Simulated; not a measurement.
In plane-wave PAW r²SCAN, CoSn in the hexagonal phase (P6/mmm; Co on 3f, Sn on 1a, Sn on 2d) relaxes to a = 5.242 Å, c = 4.187 Å. Its formation energy from the elements is 0.064 eV/atom, with no fitted shifts.

Electronic character: metallic (no gap). The magnetic state found is non-magnetic (starting moments vanished).

The relaxed-ion elastic constants in GPa are C11 = 248, C12 = 108, C13 = 73.7, C33 = 282, C44 = 78.4. The elastic constants imply a Debye temperature near 388 K. The highest mode at Γ lies at 269 cm⁻¹.

The cell was relaxed with r²SCAN under the symmetry of its start; of distortions, only those at the zone centre were tested. The workflow began spin-polarised and lost its moments. As this level gives no gap, shear constants depend on the k-mesh and smearing (Fermi–Dirac, 0.1 eV here). As this level gives no gap, phonon frequencies hold no LO–TO term and depend on the k-mesh and smearing (Fermi–Dirac, 0.1 eV here). Axis ratios of metals converge slowly with the k-mesh, so a and c are less sure than the volume. On the denser mesh and wider smearing of the elastic run this cell carries a stress of 0.5 GPa. The references are the lowest solids computed at this level, not always the standard phases. Scalar-relativistic: spin–orbit coupling is off unless named, which matters more the heavier the elements.

Potentials: the later of the program's two PAW sets.
